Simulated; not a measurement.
ZnGeP₂:
```yaml
crystal:
  lattice:
    - [-2.73705, 2.73705, 5.37122]
    - [2.73705, -2.73705, 5.37122]
    - [2.73705, 2.73705, -5.37122]
  atoms:
    - { symbol: Ge, position: [0.50000, 0.50000, 0.00000] }
    - { symbol: Ge, position: [0.25000, 0.75000, 0.50000] }
    - { symbol: Zn, position: [0.00000, 0.00000, 0.00000] }
    - { symbol: Zn, position: [0.75000, 0.25000, 0.50000] }
    - { symbol: P, position: [0.37500, 0.38244, 0.50744] }
    - { symbol: P, position: [0.61756, 0.12500, 0.99256] }
    - { symbol: P, position: [0.87500, 0.86756, 0.49256] }
    - { symbol: P, position: [0.13244, 0.62500, 0.00744] }
```

Relaxed with HSE06. Special points in fractions of this cell's reciprocal vectors: Γ (0.000, 0.000, 0.000); X (0.000, 0.000, 0.500); P (0.250, 0.250, 0.250); N (0.000, 0.500, 0.000); M (0.500, 0.500, -0.500); S (0.315, 0.685, -0.315); S0 (-0.315, 0.315, 0.315); R (-0.130, 0.130, 0.500); G (0.500, 0.500, -0.130).

### Question
List the band energies nearest the valence-band maximum at these points for HSE06 (plane waves, PAW).

### Answer
In eV from the valence-band maximum; about four levels below and three above (degenerate sets whole), none deeper than 8.9 eV; points with the same levels are listed once.

```csv
k,below,above
Γ,-2.73 -2.73 -0.09 -0.09 0.00,2.06 2.31 2.44
X,-1.28 -1.28 -0.81 -0.81,2.07 2.07 3.92 3.92
P,-1.25 -1.25 -1.17 -1.17,2.70 2.70 3.73 3.73
N,-2.53 -1.97 -1.68 -1.01,3.26 3.36 3.67
M,-2.07 -2.07 -1.44 -1.44,2.03 2.03 2.19 2.19
S,-2.48 -2.24 -1.22 -0.88,2.18 3.32 3.49
R,-1.38 -1.38 -1.14 -1.14,2.45 2.45 4.38 4.38
```

Space group I-42d (chalcopyrite). The cell was relaxed with HSE06 under the symmetry of its start. The hybrid was solved on a coarse mesh, the path and, where they were found, the r²SCAN edge points; its band edges are the extreme levels among these. Scalar-relativistic: spin–orbit coupling is off unless named, which matters more the heavier the elements.

Potentials: the later of the program's two PAW sets.
